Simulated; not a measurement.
# Energy landscape near a Sr2SeS structure

Level of theory: DFT PBEsol, scalar-relativistic, plane waves, PAW.

Settings: cutoff 420 eV, Γ-centred mesh 9×9×9 on the computed 4-atom cell, Gaussian smearing of 0.02 eV; no spin polarisation.

Reference cell:

```
CELL_PARAMETERS angstrom
2.17815 1.25756 7.12217
-2.17815 1.25756 7.12217
0.00000 -2.51511 7.12217
ATOMIC_POSITIONS crystal
Sr 0.24718 0.24718 0.24718
Sr 0.75282 0.75282 0.75282
Se 0.00000 0.00000 0.00000
S 0.50000 0.50000 0.50000
```

Each variant moves atoms of this cell by the vectors given, if any (Å), and then applies a symmetric strain (tensor components, Cartesian axes). The reference cell isn't relaxed at this level. Energies are per atom at zero smearing, counted from the lowest variant. Pressure is positive in compression.

1. strain (xx yy zz yz xz xy, %) -4.89 -4.89 1.11 0.00 0.00 0.00; moves: Sr1 (0.000, 0.000, 0.042); Sr2 (0.000, 0.000, -0.042)
2. no strain; moves: Sr2 (0.048, -0.024, 0.140)
3. strain (xx yy zz yz xz xy, %) 3.39 1.21 1.95 2.00 -0.40 -0.96; moves: Sr1 (-0.029, -0.150, -0.026); Sr2 (0.113, -0.077, -0.036); Se3 (-0.098, 0.094, 0.093); S4 (0.013, 0.133, -0.031)
4. strain (xx yy zz yz xz xy, %) 0.24 0.24 3.23 0.00 0.00 0.00; moves: Sr1 (0.000, 0.000, -0.042); Sr2 (0.000, 0.000, 0.042)
5. strain (xx yy zz yz xz xy, %) -3.06 -3.06 -0.06 0.00 0.00 0.00; moves: Sr1 (0.000, 0.000, 0.141); Sr2 (0.000, 0.000, -0.141)

| result | ΔE (meV/atom) | P (GPa) | largest force (eV/Å) | gap on mesh (eV) |
| --- | --- | --- | --- | --- |
| A | 0.0 | -1.66 | 0.80 | 2.03 |
| B | 9.2 | -3.18 | 0.38 | 2.11 |
| C | 35.1 | 1.74 | 1.46 | 1.96 |
| D | 70.3 | -2.99 | 0.71 | 2.52 |
| E | 5.1 | 2.70 | 0.47 | 1.96 |

Task: Which variant gave which result?

Result: A is 2, B is 4, C is 5, D is 3, E is 1.

An odd mesh misses points on the zone edge, so a gap read on it can be too wide.

Timing: 5 timed runs behind this (PBEsol single point; inputs of 4 atoms) took 7.9 to 82 s of wall time each (median 9.5 s), on one thread (processor not recorded). The program was a development build.
